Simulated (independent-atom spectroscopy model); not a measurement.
## Angle-resolved photoemission from 0.52 nm Zr on Si

Calculated: angle-resolved photoelectron peak ratio of a uniform film on a substrate, with effective attenuation lengths from TPP-2M inelastic mean free paths (nominal band gaps) corrected for elastic scattering by the single-scattering albedo, Dirac-Hartree-Slater cross sections, magic-angle geometry in the dipole approximation. Angles are from the surface normal. Film Zr (5.96 g/cm³) on Si (2.33 g/cm³), photon energy 1486.7 eV, peaks Zr 3p3/2 (film) and Si 2s (substrate).

Attenuation lengths: 2.04 nm for the film peak in the film, 2.31 nm for the substrate peak in the film and 2.75 nm in the substrate.

The ratio is R = R∞·[1 − exp(−d/(L_f cos θ))]/exp(−d/(L_s cos θ)), with L_f and L_s the first two lengths and R∞ = 3.143 the ratio of the bulk signals, which holds the third.

| emission angle (°) | film/substrate ratio |
| --- | --- |
| 0 | 0.886 |
| 10 | 0.901 |
| 20 | 0.949 |
| 30 | 1.04 |
| 40 | 1.19 |
| 45 | 1.31 |
| 50 | 1.46 |
| 55 | 1.67 |
